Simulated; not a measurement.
CdCl₂:
```cif
data_Cd3Cl6
_chemical_formula_sum 'Cd3 Cl6'
_space_group_name_H-M_alt 'R-3m :H'
_space_group_IT_number 166
_space_group_name_Hall '-R 3 2"'
_cell_length_a 3.86022
_cell_length_b 3.86022
_cell_length_c 18.22984
_cell_angle_alpha 90.000
_cell_angle_beta 90.000
_cell_angle_gamma 120.000
loop_
_atom_site_label
_atom_site_type_symbol
_atom_site_symmetry_multiplicity
_atom_site_Wyckoff_symbol
_atom_site_fract_x
_atom_site_fract_y
_atom_site_fract_z
_atom_site_occupancy
Cd1 Cd 3 a 0.00000 0.00000 0.00000 1
Cl1 Cl 6 c 0.00000 0.00000 0.25487 1
```
(The calculation used a cell of 3 atoms; values per cell refer to that cell.)

Relaxed with r²SCAN.

Which orbitals make up the states near the band edges in r²SCAN in a plane-wave PAW code?

Top 1 eV of the valence band: Cl 3p 95 %. Bottom 1 eV of the conduction band: Cd 5s 65 %, Cl 3p 23 %, Cl 3s 10 %. Projections are on Löwdin-orthogonalised atomic valence shells; empty p or d shells of many metals are not among them.

Tabulate the density of states.

States/eV per cell of 3 atoms, in 0.25 eV bins, energy from the valence-band maximum.

```csv
E (eV),total,Cl 3p,Cd 4d,Cd 5s
-7.85,0.00,0.00,0.00,0.00
-7.60,0.00,0.00,0.00,0.00
-7.35,0.00,0.00,0.00,0.00
-7.10,0.00,0.00,0.00,0.00
-6.85,0.00,0.00,0.00,0.00
-6.60,9.96,0.68,9.24,0.01
-6.35,19.67,0.63,18.86,0.03
-6.10,10.37,0.17,10.08,0.01
-5.85,0.00,0.00,0.00,0.00
-5.60,0.00,0.00,0.00,0.00
-5.35,0.00,0.00,0.00,0.00
-5.10,0.00,0.00,0.00,0.00
-4.85,0.00,0.00,0.00,0.00
-4.60,0.00,0.00,0.00,0.00
-4.35,0.00,0.00,0.00,0.00
-4.10,0.00,0.00,0.00,0.00
-3.85,0.00,0.00,0.00,0.00
-3.60,0.00,0.00,0.00,0.00
-3.35,0.67,0.47,0.03,0.17
-3.10,4.17,2.90,0.12,1.05
-2.85,2.41,1.72,0.07,0.49
-2.60,1.75,1.51,0.03,0.12
-2.35,2.51,2.36,0.05,0.02
-2.10,2.02,1.90,0.06,0.00
-1.85,2.44,2.30,0.06,0.01
-1.60,3.77,3.61,0.05,0.01
-1.35,4.45,4.28,0.06,0.01
-1.10,3.88,3.74,0.05,0.01
-0.85,2.71,2.62,0.04,0.00
-0.60,2.91,2.77,0.11,0.00
-0.35,6.44,6.05,0.35,0.00
-0.10,7.87,7.39,0.44,0.00
0.15,0.00,0.00,0.00,0.00
0.40,0.00,0.00,0.00,0.00
0.65,0.00,0.00,0.00,0.00
0.90,0.00,0.00,0.00,0.00
1.15,0.00,0.00,0.00,0.00
1.40,0.00,0.00,0.00,0.00
1.65,0.00,0.00,0.00,0.00
1.90,0.00,0.00,0.00,0.00
2.15,0.00,0.00,0.00,0.00
2.40,0.00,0.00,0.00,0.00
2.65,0.00,0.00,0.00,0.00
2.90,0.00,0.00,0.00,0.00
3.15,0.00,0.00,0.00,0.00
3.40,0.00,0.00,0.00,0.00
3.65,0.00,0.00,0.00,0.00
3.90,0.00,0.00,0.00,0.00
4.15,0.00,0.00,0.00,0.00
4.40,0.05,0.01,0.00,0.04
4.65,0.13,0.03,0.00,0.08
4.90,0.22,0.05,0.00,0.14
5.15,0.44,0.11,0.00,0.28
5.40,1.49,0.38,0.00,0.93
5.65,3.66,0.97,0.00,2.29
5.90,2.01,0.55,0.00,1.30
6.15,0.00,0.00,0.00,0.00
6.40,0.00,0.00,0.00,0.00
6.65,0.00,0.00,0.00,0.00
6.90,0.05,0.00,0.00,0.00
7.15,0.24,0.00,0.00,0.00
7.40,0.42,0.00,0.00,0.00
7.65,1.18,0.01,0.00,0.02
7.90,1.36,0.02,0.00,0.02
8.15,1.60,0.02,0.00,0.02
8.40,1.33,0.02,0.00,0.02
8.65,1.23,0.02,0.00,0.01
8.90,1.24,0.02,0.00,0.01
```

A made-up cell: these elements were put on the sites of a structure type; the Crystallography Open Database files this formula in space group No. 166, but the cells were not matched. Its standing as an ambient phase is unchecked. Symmetry was held in the r²SCAN relaxation; whether a distortion lowers the energy is not shown. A crystal of weakly bound layers computed without a dispersion correction: the cell and the soft elastic constants depend strongly on that. Scalar-relativistic: spin–orbit coupling is off unless named, which matters more the heavier the elements.

Potentials: the later of the program's two PAW sets.
